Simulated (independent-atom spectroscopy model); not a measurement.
# KP: calculated X-ray and electron spectroscopy data

Density 2.109 g/cm³ (from a cell in the Crystallography Open Database); formula mass 70.1 g/mol; mass fractions K 55.8 %, P 44.2 %.

**Photon attenuation.** Mixture-rule values, computed from tabulated elemental coefficients (Elam et al. 2002): photoabsorption, coherent and incoherent scattering.

```
hν (keV)  μ/ρ (cm²/g)  half-value layer (mm)  photo (%)  coherent (%)  incoherent (%)
    4.34        604.7                0.00543       99.7           0.3             0.0
    4.97        422.7                0.00778       99.6           0.3             0.0
      10        61.96                 0.0530       98.6           1.2             0.2
   17.48        12.50                  0.263       96.0           3.0             1.0
      80       0.2841                   11.6       38.7          11.0            50.2
     150       0.1516                   21.7        9.9           6.4            83.6
     178       0.1370                   24.0        6.4           5.1            88.5
     200       0.1288                   25.5        4.8           4.3            90.9
     356      0.09922                   33.1        1.1           1.8            97.1
     511      0.08479                   38.8        0.5           1.0            98.5
```

**Core-loss edges.** Simulated for a thin specimen: atoms × partial cross section (first Born approximation, Dirac-Hartree-Slater continuum), single scattering, no white lines or giant resonances. The tabulated P 2p energy lies about 5 eV above that of elemental phosphorus, near the values of phosphates. Listed are K, p, d and f edges from 35 to 3200 eV; where a pair is split by more than 0.35 of the window only the lower edge is given, and overlap of windows is ignored.

Conditions: 200 keV beam, collection semi-angle 10 mrad, window 100 eV.

```
edge (eV)  assignment  relative intensity  cross section (b)
      135      P L2,3               100.0              58600
      295      K L2,3                30.8              18100
     2146         P K               0.057               33.6
```

**Photoelectron survey.** Simulated survey. Each area is atoms × Dirac-Hartree-Slater cross section × dipole angular factor (unpolarised light) × TPP-2M mean free path, with flat transmission and tabulated elemental binding energies, so there are no chemical shifts. The TPP-2M gap parameter is set to 0, which shortens the paths if the solid is an insulator. The tabulated P 2p energy lies about 5 eV above that of elemental phosphorus, near the values of phosphates. At this photon energy non-dipole terms are ignored and TPP-2M is extrapolated. Listed are full shells bound by more than 14 eV, with kinetic energy above 150 eV and area above 1 % of the strongest (a doublet is listed only if both partners pass the cuts on binding and kinetic energy, and then whole if its stronger partner passes 1 %); Auger lines and the 2s levels of N, O and F are left out, and shallow levels are bands in real solids.

Conditions: photon energy 5414.7 eV, 54.7° between source and analyser.

| binding energy (eV) | assignment | relative intensity |
| --- | --- | --- |
| 34.8 | K 3s | 2.0 |
| 135.3 | P 2p3/2 | 1.3 |
| 136.2 | P 2p1/2 | 0.66 |
| 189.3 | P 2s | 6.6 |
| 294.6 | K 2p3/2 | 5.1 |
| 297.3 | K 2p1/2 | 2.6 |
| 378.6 | K 2s | 15.3 |
| 2145.5 | P 1s | 71.5 |
| 3608.4 | K 1s | 100.0 |

**X-ray fluorescence.** Calculated with the Sherman equation for a thick sample under monochromatic light: primary fluorescence only, ideal detector. Only a fixed set of main lines is modelled (Kα, Kβ; from Sc Lℓ, Lη, Lα, Lβ1-4,6,15, Lγ1-3; from Gd Mα and Mβ, which are rough), and Siegbahn partners within 80 eV are merged at their weighted mean. Lines under 1 keV or 0.3 % are left out.

Conditions: 30 keV photons, incidence 90°, take-off 30° from the surface.

```csv
energy (keV),assignment,relative intensity,depth (μm)
2.010,"P Kα1,2",17.1,4.8
2.136,"P Kβ1,3",0.89,5.6
3.313,"K Kα1,2",100.0,5.0
3.590,"K Kβ1,3",14.3,6.1
```

The depth is the 1/e sampling depth of each line in this geometry.
